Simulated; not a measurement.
Relaxed candidate structures of Rb₃AlO₃:

A. C2/m (No. 12), mS28; a = 7.2715 Å, b = 11.4171 Å, c = 6.7711 Å, α = γ = 90.00°, β = 104.38°; Rb 4i (0.130, 0.500, 0.347); Rb 4h (0.500, 0.303, 0.500); Rb 4g (0.000, 0.268, 0.000); Al 4i (0.157, 0.000, 0.146); O 8j (0.274, 0.126, 0.261); O 4i (0.098, 0.000, 0.866); non-magnetic

B. P4mm (No. 99), tP7; a = b = 3.945 Å, c = 9.412 Å, α = β = γ = 90.00°; Al 1b (0.500, 0.500, 0.563); O 1a (0.000, 0.000, 0.081); O 2c (0.000, 0.500, 0.552); Rb 2c (0.000, 0.500, 0.259); Rb 1b (0.500, 0.500, 0.919); non-magnetic

C. P6/mmm (No. 191), hP7; a = b = 7.600 Å, c = 3.505 Å, α = β = 90.00°, γ = 120.00°; Al 1a (0.000, 0.000, 0.000); O 1b (0.000, 0.000, 0.500); O 2c (0.333, 0.667, 0.000); Rb 3g (0.500, 0.500, 0.500); ferromagnetic

Problem. Rank these by energy per atom (lowest first), as r2SCAN (plane waves to 500 eV, PAW, scalar-relativistic) gives it.

Solution. A (reference, the lowest of the structures calculated here), C (+1.08 eV/atom), B (+1.17 eV/atom)

Problem. Which candidates are metallic at this level, and what gaps do the others have?

Solution. No gap: B, C. A: 3.42 eV (no spin-orbit coupling).

1 run with a doubtful electronic state, a coarser numerical grid, an end not at rest or a source that can't be used is left out. Each run could gain symmetry but not lose that of its start, so entries can be saddle points. From databases, or of a type measured for this composition: C2/m, mS28, non-magnetic; the others are generated cells (placed on structure types, drawn at random, substituted or restacked) that were not matched to a known phase here. Each structure is listed in the lowest spin state found for it. Static energies at zero pressure. Each cell has its own k-point mesh; energy differences are given only to the digits this allows. Spin states reached: non-magnetic, ferromagnetic; non-magnetic ones ran without spin or lost their moments; spin orders were not searched systematically. Gaps of cells over 8 atoms come from the SCF mesh and high-symmetry points alone.
